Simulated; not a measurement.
C (fcc (Cu type), Fm-3m) at seven volumes, LDA (plane waves, PAW), scaled uniformly. One row is withheld.

| V (Å³/atom) | P (GPa) |
|---|---|
| 6.208 | 21.38 |
| 6.413 | ? |
| 6.617 | 6.25 |
| 6.822 | -0.01 |
| 7.027 | -4.68 |
| 7.231 | -8.55 |
| 7.436 | -12.06 |

**Question.** Fit the shown pressures and predict the withheld one.

**Answer.** P = (3/2)B₀(x^(7/2) − x^(5/2))[1 + (3/4)(B′ − 4)(x − 1)] with x = (V₀/V)^(2/3). Least squares on the six rows gives V₀ = 6.830 Å³/atom, B₀ = 176 GPa, B′ = 5.09. At V = 6.413, x = 1.0429 and P = 13.02 GPa. The run itself gave 13.45 GPa.

The start of the workflow was typed in or built on a structure type; neither database checked (COD, Materials Project) lists it. It is not the phase usual at ambient conditions (space group No. 194, 227). Symmetry was held in the LDA relaxation. At this level the phase is mechanically unstable. The volume moved by -40 % from the start of the relaxation.

Potentials: the earlier of the program's two PAW sets. The files were generated under PBE; for other functionals the program regenerates the frozen cores, and for LDA and PBEsol the local potential too.
